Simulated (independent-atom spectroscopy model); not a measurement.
Simulated microprobe data: single-scattering Monte Carlo (8000 tracks, Dirac elastic cross sections, Joy-Luo stopping), k-ratios against notional pure-element standards, absorption on the way out, no fluorescence or Coster-Kronig feeding. H to Be give no line.

Q: At 15 keV and take-off angle 40° a compound of density 8.78 g/cm³ gives the k-ratios Y Lα 0.277, Al Kα 0.0796, Pt Mα 0.577. It holds only these elements. What is its simplest formula?

A: The composition follows by iterating the matrix correction: YAlPt, with mass fractions Y 28.6 %, Al 8.7 %, Pt 62.7 %. The matrix corrections, mass fraction over k-ratio, are Y 1.03, Al 1.09, Pt 1.09; the escaping fractions of the generated X-rays are Y 0.74, Al 0.64, Pt 0.77.

Run: 0.69 s of CPU time on 1 thread of Intel(R) Xeon(R) Processor @ 2.60GHz (shared host), peak memory 0.87 GiB. The time includes the standards where they had not yet been cached.
